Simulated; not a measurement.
Monolayer Ti2F2N (M2XT2 MXene (fcc sites)-type, P-3m1 in the vacuum cell, 5 atoms) under equal strain ε along x and y, atoms relaxed, plane-wave PAW PBE. Strained cells keep size and symmetry, so buckling is not allowed; words on stability below refer to the unstrained layer.

| ε (%) | tension xx (N/m) |
|---|---|
| -4 | ? |
| -2 | -3.48 |
| 0 | 0.00 |
| 2 | 4.37 |
| 4 | 8.18 |

Q: Fit the shown tensions and predict the withheld one.

A: A parabola gives σ = 0.22 + 192.6ε + (206)ε² N/m, whose slope estimates C11 + C12. At ε = -0.04 that is -7.15 N/m. The run itself gave -8.32 N/m.

The layer was typed in or built on a layer type; whether it exists free-standing was not checked. Symmetry was held in the PBE relaxation; whether a distortion lowers the energy is not shown. The workflow began spin-polarised and lost its moments.

Potentials: the later of the program's two PAW sets.
